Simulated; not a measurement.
YbNi2 (cubic Laves (MgCu2 type), Fd-3m), plane-wave PAW r²SCAN, all energies at zero smearing, with the estimated change up to a 700 eV cutoff added, with one set of potentials and settings (totals compare only within such a set). Cell of 6 atoms (4 Ni, 2 Yb): -50994.737 eV.

```tsv
element	reference phase	E (eV/atom)
Ni	Fm-3m, 1 atoms in the cell, spin-polarised	-5845.2912
Yb	Fm-3m, 1 atoms in the cell	-13805.8374
```

Formation energy per atom, worked out: (-50994.737 − 4×(-5845.2912) − 2×(-13805.8374))/6 = -0.316 eV/atom (-31 kJ per mol of atoms), at 0 K, without zero-point energy or fitted corrections.

The workflow started from an entry of the Crystallography Open Database (COD). Its standing as an ambient phase is unchecked. The cell was relaxed with r²SCAN under the symmetry of its start; its stability against distortions is not shown here. Spin order of the final state: ferromagnetic, the only order run, not a proven ground state. Caveat: open 4f shells can settle in a state that is not the lowest. Other orbital occupations within this spin state were not tried. No Hubbard U is applied. The run ended with small spin moments, about 0.25 μB on each Ni and 0.11 μB on each Yb, so it does not describe trivalent Yb with a localised 4f hole, and the formation energy holds for this state only. The references are the lowest solids computed at this level, not always the standard phases. Spin–orbit coupling is left out wherever it is not named.

Potentials: the later of the program's two PAW sets.
